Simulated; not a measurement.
A relaxed cell of MnGeIr is given with its symmetry left out. The cell was found from a structure generator's guess, not taken from experiment.

The calculation used an electronic-structure code, DFT PBE, scalar-relativistic, plane waves, PAW. Cutoff 420 eV, Γ-centred mesh, Gaussian smearing, collinear spin.

```cif
data_structure
_symmetry_space_group_name_H-M 'P 1'
_symmetry_Int_Tables_number 1
_cell_length_a 4.2213
_cell_length_b 4.2213
_cell_length_c 2.9033
_cell_angle_alpha 90.000
_cell_angle_beta 90.000
_cell_angle_gamma 120.000
_cell_volume 44.80
loop_
_atom_site_label
_atom_site_type_symbol
_atom_site_fract_x
_atom_site_fract_y
_atom_site_fract_z
_atom_site_occupancy
Mn1 Mn 0.00000 0.00000 0.50000 1
Ge1 Ge 0.66667 0.33333 0.00000 1
Ir1 Ir 0.33333 0.66667 0.00000 1
```

The zero of energy is the elements' standard structures at the same level; no fitted shifts are applied.

**Question.** Find its symmetry and describe it.

**Answer.** P-6m2 (No. 187). Conventional cell: a = 4.221 Å, c = 2.903 Å. Around Mn lie 6 Ge at 2.84 Å, 6 Ir at 2.84 Å and 2 Mn at 2.90 Å; around Ge lie 3 Ir at 2.44 Å, 6 Mn at 2.84 Å and 2 Ge at 2.90 Å; around Ir lie 3 Ge at 2.44 Å, 6 Mn at 2.84 Å and 2 Ir at 2.90 Å.

**Question.** How far does it lie from the elements in energy?

**Answer.** −0.16 eV/atom. Whether it is stable depends on the other phases of the system, which aren't compared here.

**Question.** Is it a metal?

**Answer.** Yes, bands cross the Fermi level on the 12×12×16 mesh.

**Question.** Which magnetic moments does it keep?

**Answer.** 1.21 μB per atom net, the space between the atoms included; by site: Mn 3.6; Ir 0.1 μB.

The last run used collinear spin, a 12×12×16 mesh (in the run's order of axes) for its 3-atom cell and Gaussian smearing of 0.10 eV. Spin–orbit coupling, which can matter for Ir, is left out. Another magnetic order may lie lower. A structure relaxed within its symmetry needn't be a true minimum.

Wall-clock times with 3 atoms in the input, where recorded: PBE single point, 11 s; PBE cell relaxation (3 runs), 43 s to 4.7 min each. They ran on one thread of Arm Neoverse V1. Launch command: `dft run input.yaml --threads 1 --pin off --max-ram 2560MiB --backend cpu --events-out ev --progress --plain --runs-dir out`. This isn't a like-for-like benchmark. The hosts were shared, and the program was a development build.
